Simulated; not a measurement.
InN in space group P6_3mc (No. 186; Pearson symbol hP12) under volume change, the unnamed program at the HSE06 level (PAW), shape and atoms relaxed at each volume.

```tsv
V (Å³/atom)	E − E(relaxed) (meV/atom)	P (GPa)	gap on the k-mesh (eV)
14.074	66.9	16.78	0.91
14.538	28.0	10.24	0.80
15.002	6.6	4.70	0.68
15.466	0.0	0.00	0.57
15.930	5.9	-3.98	0.45
16.394	22.5	-7.35	0.34
16.858	48.0	-10.20	0.22
```

**Question.** What does a third-order Birch–Murnaghan fit give for V₀, B₀ and B′?

**Answer.** V₀ = 15.47 Å³/atom, B₀ = 144 GPa, B′ = 4.5.

**Question.** How does the gap respond to pressure near equilibrium?

**Answer.** dE_g/d ln V ≈ -3.8 eV, so dE_g/dP = −(dE_g/d ln V)/B₀ ≈ 27 meV/GPa (for the gap sampled on this mesh).

A made-up cell: these elements were put on the sites of a structure type. Its sites differ from those of the usual phase in this space group: another stacking or structure type. Symmetry was held in the HSE06 relaxation; whether a distortion lowers the energy is not shown. Scalar-relativistic: spin–orbit coupling is off unless named, which matters more the heavier the elements.

Potentials: the later of the program's two PAW sets.
